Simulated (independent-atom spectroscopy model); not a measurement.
Calculated for a thin film: kinematic factor at the mean atomic weight, Rutherford cross section in the laboratory frame with L'Ecuyer screening, area = atoms × cross section. Energy loss, isotope splitting and nuclear resonances are left out, resolution is ideal, and atoms about as light as the ion give no peak. Conditions: 2 MeV ⁴He ions, scattering angle 150°.

Question: Which composition gives this spectrum?

| energy (keV) | relative intensity |
| --- | --- |
| 1638 | 64.6 |
| 1686 | 100.0 |
| 1763 | 37.1 |

In this model the signal per atom, relative to the largest, is 0.436 for the peak at 1638, 0.578 for the peak at 1686, 1.00 for the peak at 1763.

A. Sr₁₄Sn₃As₁₂
B. SrSn₂As₂
C. Sr₅Sn₂As₆
D. Sr₁₃Sn₂As₁₄

Answer: A. Assignments: 1638 As, 1686 Sr, 1763 Sn. Intensity over signal per atom gives As 64.6/0.436 ≈ 150, Sr 100.0/0.578 ≈ 170, Sn 37.1/1.00 ≈ 37, in the ratio 12 : 14 : 3.
